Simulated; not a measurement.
Input:

B₂CO:
```cif
data_CB2O
_chemical_formula_sum 'B2 C1 O1'
_space_group_name_H-M_alt 'P-4m2'
_space_group_IT_number 115
_space_group_name_Hall 'P -4 -2'
_cell_length_a 2.64472
_cell_length_b 2.64472
_cell_length_c 3.65108
_cell_angle_alpha 90.000
_cell_angle_beta 90.000
_cell_angle_gamma 90.000
loop_
_atom_site_label
_atom_site_type_symbol
_atom_site_symmetry_multiplicity
_atom_site_Wyckoff_symbol
_atom_site_fract_x
_atom_site_fract_y
_atom_site_fract_z
_atom_site_occupancy
B1 B 2 g 0.00000 0.50000 0.22936 1
C1 C 1 a 0.00000 0.00000 0.00000 1
O1 O 1 c 0.50000 0.50000 0.50000 1
```

This is the PBEsol-relaxed structure.

Task: All from plane-wave PAW PBEsol, unless another level is named. Give the smallest direct gap on the standard path.

Result: 2.31 eV.

Task: And the electron effective mass?

Result: 0.33, 0.33, 0.36 mₑ (principal values).

Task: What about the conduction-band minimum?

Result: at M.

The start of the workflow was typed in or built on a structure type; neither database checked (COD, Materials Project) lists it. Whether it is the stable phase at ambient conditions was not checked. The PBEsol relaxation kept the symmetry of its start; whether a distortion lowers the energy is not shown.

Potentials: the earlier of the program's two PAW sets. The files were generated under PBE; for other functionals the program regenerates the frozen cores, and for LDA and PBEsol the local potential too.
